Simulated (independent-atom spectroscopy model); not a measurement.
Simulated: specular X-ray reflectivity by Parratt recursion with Névot-Croce roughness and Henke factors; no beam divergence or background; θ is the grazing angle of incidence, not 2θ. Photon energy 10000 eV (λ = 1.2398 Å).

**Question.** A film of TaN lies on Si (density 2.33 g/cm³, roughness 0.68 nm). What thickness, density and surface roughness give this curve?

(θ (°), log₁₀ R): (0.100, -0.04), (0.150, -0.06), (0.200, -0.09), (0.250, -0.13), (0.300, -0.19), (0.350, -0.34), (0.400, -0.74), (0.450, -1.57), (0.500, -1.41), (0.550, -1.44), (0.600, -1.86), (0.650, -2.59), (0.700, -2.34), (0.750, -2.15), (0.800, -2.30), (0.850, -2.75), (0.900, -3.24), (0.950, -2.94), (1.000, -2.79), (1.050, -2.91), (1.100, -3.27), (1.150, -3.65), (1.200, -3.50), (1.250, -3.35), (1.300, -3.41), (1.350, -3.67), (1.400, -3.97), (1.450, -3.97), (1.500, -3.85), (1.550, -3.87), (1.600, -4.03), (1.650, -4.26), (1.700, -4.35), (1.750, -4.30), (1.800, -4.30), (1.850, -4.40), (1.900, -4.56), (1.950, -4.67), (2.000, -4.69), (2.050, -4.70)

**Answer.** The curve was made with thickness 13 nm, density 13.46 g/cm³ and roughness 0.31 nm. In a fit the fringe spacing fixes the thickness, the fringe contrast, and the critical angle where the film's is the higher one, the density, and the decay at high angle the roughness. Three successive clear minima on this grid, from 1.15° to 1.7°, give λ/(2Δsin θ) ≈ 13 nm without a refraction correction.
